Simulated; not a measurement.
Question: Monolayer ScN$_{4}$Si$_{2}$ (MA2Z4 (octahedral core, outer Z over the far inner Z)-type, P-3m1 in the vacuum cell, 7 atoms) is relaxed with the unnamed program at the r²SCAN+D4 level (PAW). What in-plane lattice and thickness result?

Answer: a = 2.964 Å; 7.00 Å between the outermost nuclei.

Electronic character: metallic. Work function: 7.16 eV. Bader charges: N -2.35 to -1.74, Si +3.15, Sc +1.86 e.

The layer was typed in or built on a layer type; whether it exists free-standing was not checked. The r²SCAN+D4 relaxation kept the symmetry of its start; whether a distortion lowers the energy is not shown. The workflow began spin-polarised and lost its moments. The values are for this non-magnetic state; magnetic orders that need a larger cell were not tried.

Potentials: the later of the program's two PAW sets.
